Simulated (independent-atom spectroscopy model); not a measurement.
X-ray reflectivity of Bi₂Se₃ / Be / GaAs / SrTiO₃

Calculated: specular X-ray reflectivity by Parratt recursion with Névot-Croce roughness and Henke factors; no beam divergence or background; θ is the grazing angle of incidence, not 2θ. Photon energy 6930.3 eV; layers from the top.

```tsv
layer	density (g/cm³)	thickness (nm)	roughness of its top (nm)
Bi₂Se₃	6.5	11.5	0.81
Be	1.66	12.3	0.92
GaAs	4.98	1.86	0.15
SrTiO₃	5.12	substrate	0.62
```

```
θ (°)  log₁₀ R
 0.09    -0.02
 0.13    -0.04
 0.17    -0.05
 0.21    -0.07
 0.25    -0.10
 0.29    -0.33
 0.33    -0.12
 0.37    -0.23
 0.41    -0.55
 0.45    -1.01
 0.49    -1.09
 0.53    -1.27
 0.57    -1.89
 0.61    -3.48
 0.65    -1.95
 0.69    -1.71
 0.73    -1.82
 0.77    -2.19
 0.81    -2.74
 0.85    -2.73
 0.89    -2.58
 0.93    -2.75
 0.97    -3.40
 1.01    -4.07
 1.05    -3.08
 1.09    -2.83
 1.13    -2.89
 1.17    -3.22
 1.21    -3.96
 1.25    -4.07
 1.29    -3.59
 1.33    -3.54
 1.37    -3.83
 1.41    -4.57
 1.45    -4.26
 1.49    -3.80
 1.53    -3.71
 1.57    -3.89
 1.61    -4.45
 1.65    -5.98
```

The reflectivity stays below one half from 0.41° on. Away from its ends the grid shows 6 minima deeper than 0.02 in log₁₀ R, and log₁₀ R is -6.0 at 1.65°.
